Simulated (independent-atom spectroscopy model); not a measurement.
X-ray reflectivity of InP / NiO / La₂O₃ / WS₂ / SiC

Simulated: specular X-ray reflectivity by Parratt recursion with Névot-Croce roughness and Henke factors; no beam divergence or background; θ is the grazing angle of incidence, not 2θ. Photon energy 8047.8 eV; layers from the top.

```tsv
layer	density (g/cm³)	thickness (nm)	roughness of its top (nm)
InP	4.8	2.42	0.81
NiO	6.23	1.69	0.39
La₂O₃	6.41	6.95	0.56
WS₂	6.79	13.5	0.78
SiC	3.21	substrate	0.95
```

(θ (°), log₁₀ R): (0.090, -0.02), (0.130, -0.03), (0.170, -0.04), (0.210, -0.06), (0.250, -0.09), (0.290, -0.14), (0.330, -0.29), (0.370, -0.94), (0.410, -1.09), (0.450, -1.21), (0.490, -1.87), (0.530, -2.01), (0.570, -1.96), (0.610, -2.40), (0.650, -3.53), (0.690, -2.99), (0.730, -2.89), (0.770, -3.40), (0.810, -5.04), (0.850, -3.77), (0.890, -3.77), (0.930, -4.58), (0.970, -4.46), (1.010, -3.93), (1.050, -4.02), (1.090, -4.50), (1.130, -4.33), (1.170, -4.00), (1.210, -4.02), (1.250, -4.34), (1.290, -4.62), (1.330, -4.41), (1.370, -4.31), (1.410, -4.45), (1.450, -4.68), (1.490, -4.70), (1.530, -4.62), (1.570, -4.67), (1.610, -4.89), (1.650, -5.13), (1.690, -5.18), (1.730, -5.20), (1.770, -5.33), (1.810, -5.55), (1.850, -5.68), (1.890, -5.66), (1.930, -5.70), (1.970, -5.85), (2.010, -6.04), (2.050, -6.15)

The reflectivity stays below one half from 0.37° on. Away from its ends the grid shows 7 minima deeper than 0.02 in log₁₀ R, and log₁₀ R is -6.1 at 2.05°.
